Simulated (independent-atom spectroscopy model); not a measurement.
Model calculation of the refractive index n = 1 − δ + i β from Henke atomic scattering factors, independent atoms; the tables cover 30 eV to 30 keV.

The intended calculation: TaTe₄Rh, density 8.036 g/cm³, photon energy 12398.4 eV.

Task: This was typed. What does the program do?

```yaml
formula: TaTe4Rh
density: -8.036   # g/cm3
photon_energy: 12398.4   # eV
```

Result: It refuses the input: density must be positive. The density has a minus sign. The sound input gives δ = 8.792e-06 and β = 7.029e-07.
